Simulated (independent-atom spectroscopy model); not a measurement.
# X-ray reflectivity of In₂O₃ / TiO₂ / ZrO₂ / HfN / SiC

Simulated: specular X-ray reflectivity by Parratt recursion with Névot-Croce roughness and Henke factors; no beam divergence or background; θ is the grazing angle of incidence, not 2θ. Photon energy 6930.3 eV; layers from the top.

| layer | density (g/cm³) | thickness (nm) | roughness of its top (nm) |
| --- | --- | --- | --- |
| In₂O₃ | 6.46 | 29.7 | 0.24 |
| TiO₂ | 3.78 | 44 | 0.68 |
| ZrO₂ | 5.04 | 29.6 | 0.74 |
| HfN | 13.6 | 3.39 | 0.55 |
| SiC | 3.21 | substrate | 0.46 |

(θ (°), log₁₀ R): (0.060, -0.01), (0.070, -0.02), (0.080, -0.02), (0.090, -0.02), (0.100, -0.02), (0.110, -0.03), (0.120, -0.03), (0.130, -0.03), (0.140, -0.03), (0.150, -0.04), (0.160, -0.04), (0.170, -0.04), (0.180, -0.05), (0.190, -0.05), (0.200, -0.05), (0.210, -0.06), (0.220, -0.06), (0.230, -0.06), (0.240, -0.07), (0.250, -0.07), (0.260, -0.08), (0.270, -0.08), (0.280, -0.09), (0.290, -0.09), (0.300, -0.10), (0.310, -0.11), (0.320, -0.12), (0.330, -0.13), (0.340, -0.14), (0.350, -0.16), (0.360, -0.18), (0.370, -0.20), (0.380, -0.24), (0.390, -0.29), (0.400, -0.36), (0.410, -0.45), (0.420, -0.58), (0.430, -0.80), (0.440, -0.81), (0.450, -0.86)

The reflectivity stays below one half from 0.4° on. Away from its ends the grid shows no minima deeper than 0.02 in log₁₀ R, and log₁₀ R is -0.9 at 0.45°.
